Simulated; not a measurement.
# Formation energy of Ac2Te in the antiCdI2 structure

Method: PBEsol, scalar-relativistic; no spin polarisation; PAW, 600 eV, Γ-centred 8×8×4 mesh, 0.05 eV Gaussian smearing. The datasets are the program's generated set soft_2.

The cell came from substitution into a structure type; whether the compound takes it is for experiment to say.

The structure is trigonal, space group P-3m1 (No. 164). The conventional cell has a = 4.287 Å, b = 4.287 Å, c = 7.698 Å, α = 90.00°, β = 90.00°, γ = 120.00°. Ac (site symmetry 3m) has 3 Te at 3.32 Å as nearest neighbours. Te (site symmetry -3m) is surrounded by 6 Ac at 3.32 Å. (Shells end 15 % past the nearest neighbour.)

The elements were computed in their standard states with the same datasets, cutoff and functional (metals past bismuth relaxed, though not below 94.5 % of their measured volumes, the rest of the way estimated from pressure and bulk modulus). Absolute energies hang on the potentials; compare differences alone.

Energy of the relaxed cell (3 atoms, smearing extrapolated to zero): -38620.757 eV. Elements, in eV/atom: Ac -15858.377, Te -6901.514.

Q: What is the formation energy?

A: [-38620.757 − (2 × -15858.377 + 1 × -6901.514)] / 3 = -0.83 eV/atom, or -80 kJ per mole of atoms.

The value is for 0 K, without zero-point energy. A negative value shows stability against the elements alone, not against other compounds or structures.

A formal count (Ac³⁺, Te²⁻) leaves 4 electrons a formula unit beyond the anions' closed shells. They go into the bands above the anion p states, which fits the metal found.

The equation of state has an unusual shape (B0′ outside 2.8 to 7.5), so B0 is less sure. Spin–orbit coupling, which matters for such heavy elements, is left out.

Wall-clock times with 3 atoms in the input, where recorded: PBEsol fixed-volume relaxation (4 runs), 13 to 15 s each; PBEsol single point, 25 s. They ran on 4 threads of Arm Neoverse V1. Launch command: `dft run input.yaml --threads 4 --pin off --max-ram 4096MiB --backend cpu --events-out ev --progress --plain --runs-dir out`. This isn't a like-for-like benchmark. The hosts were shared, so the times are rough. The program was a development build.
